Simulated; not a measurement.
Crystals of one structure type (wurtzite) and one family of elements, relaxed and computed with HSE06 (plane waves, PAW).

```csv
crystal,V (Å³/atom),B₀ by P(V) fit (GPa)
BN,5.83,404
AlN,10.37,?
BP,11.57,175
BiB,20.19,85.8
AlP,20.53,90.6
InAs,28.48,57.7
GaSb,28.91,53.4
```

Task: Fit a straight line to ln B₀ against ln V and predict the withheld value.

Result: Least squares on the 6 shown rows: ln B₀ = -1.24 × ln V + (8.196), with a scatter of 3 %. For AlN this gives 199. The run itself gave 212, above the line by more than the typical scatter. AlP, one of the fitted rows, lies above the line by nearly as much, so this miss alone doesn't mark AlN as a special case.

Constructed cells (a structure type filled with these elements, in neither database checked): BiB, wurtzite. Not the usual ambient phase: BN, wurtzite; BP, wurtzite; AlP, wurtzite; InAs, wurtzite; GaSb, wurtzite. All cells were relaxed under the symmetry of their starts (and spin orders); stability against distortions was not tested throughout. Scalar-relativistic: spin–orbit coupling is off unless named, which matters more the heavier the elements.

Potentials: the later of the program's two PAW sets.
